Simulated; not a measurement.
With PBE (plane waves, PAW), BaMg2Sb2 in the trigonal phase (P-3m1; Ba on 1a, Mg on 2d, Sb on 2d) relaxes to a = 4.813 Å, c = 8.191 Å. Ba has 6 nearest neighbours from 3.54 Å (octahedral); Mg has 4 nearest neighbours from 2.92 Å (tetrahedral). Its formation energy from the elements is -0.79 eV/atom, with no fitted shifts.

It is gapped at this level: 0.90 eV (indirect). The valence maximum lies at Γ and the conduction minimum at M (3 equivalent valleys).

The first step of the workflow began from a Materials Project structure, measured or hypothetical; the Crystallography Open Database files this formula in space group No. 164, but the cells were not matched. Its standing as an ambient phase is unchecked. The PBE relaxation kept the symmetry of its start; whether a distortion lowers the energy is not shown. The references are the lowest solids computed at this level, not always the standard phases. Spin–orbit coupling is left out wherever it is not named.

Potentials: the later of the program's two PAW sets.
